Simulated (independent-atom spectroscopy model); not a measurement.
## Data sheet for CsMgPH₁₂O₁₀ from an independent-atom model

Density 2.299 g/cm³ (from a DFT-relaxed cell); formula mass 360 g/mol; mass fractions Cs 36.9 %, Mg 6.7 %, P 8.6 %, H 3.4 %, O 44.4 %.

**Electron-excited X-ray lines.** Simulated for a thin foil from relativistic binary-encounter-Bethe cross sections with tabulated yields, Coster-Kronig feeding and branching; no absorption or detector response. Only a fixed set of main lines is modelled (Kα, Kβ; from Sc Lℓ, Lη, Lα, Lβ1-4,6,15, Lγ1-3; from Gd Mα and Mβ, which are rough), and Siegbahn partners within 80 eV are merged at their weighted mean. Lines under 0.5 % are left out.

Conditions: 80 keV beam, spectrum up to 20 keV.

```
energy (keV)  assignment  relative intensity
       0.525     O Kα1,2               100.0
       1.254    Mg Kα1,2                14.5
       2.010     P Kα1,2                16.5
       2.136     P Kβ1,3                0.73
       3.795       Cs Lℓ                0.60
       4.285    Cs Lα1,2                15.6
       4.620      Cs Lβ1                 6.9
       4.690    Cs Lβ3,4                 2.7
       4.935   Cs Lβ2,15                 2.4
       5.281      Cs Lγ1                 1.1
       5.549    Cs Lγ2,3                0.61
```

**X-ray fluorescence.** Simulated primary fluorescence of a thick homogeneous sample (Sherman equation, xraylib cascade cross sections); no secondary enhancement or detector response. Only a fixed set of main lines is modelled (Kα, Kβ; from Sc Lℓ, Lη, Lα, Lβ1-4,6,15, Lγ1-3; from Gd Mα and Mβ, which are rough), and Siegbahn partners within 80 eV are merged at their weighted mean. Lines under 1 keV or 0.3 % are left out.

Conditions: 22.163 keV photons, incidence 45°, take-off 45° from the surface.

```tsv
energy (keV)	assignment	relative intensity	depth (μm)
2.010	P Kα1,2	1.3	2.4
3.795	Cs Lℓ	2.8	10
4.142	Cs Lη	1.5	13
4.285	Cs Lα1,2	100.0	14
4.620	Cs Lβ1	72.1	17
4.690	Cs Lβ3,4	53.1	17
4.781	Cs Lβ6	1.1	18
4.935	Cs Lβ2,15	21.8	20
5.281	Cs Lγ1	7.5	11
5.549	Cs Lγ2,3	6.7	9.9
```

The depth is the 1/e sampling depth of each line in this geometry.

**Photon attenuation.** Calculated by the mixture rule from the Elam, Ravel and Sieber tables (narrow beam).

```tsv
hν (keV)	μ/ρ (cm²/g)	half-value layer (mm)	photo (%)	coherent (%)	incoherent (%)
1.84	1581	0.00191	99.8	0.2	0.0
10	73.68	0.0409	98.1	1.7	0.1
15	24.84	0.121	96.2	3.3	0.5
16.6	18.89	0.160	95.5	3.9	0.7
86.3	1.270	2.37	84.3	4.7	11.0
150	0.3710	8.13	60.2	6.1	33.8
200	0.2276	13.2	43.3	5.8	50.9
300	0.1396	21.6	22.7	4.4	72.8
356	0.1200	25.1	16.6	3.7	79.6
511	0.09302	32.4	8.4	2.4	89.2
```
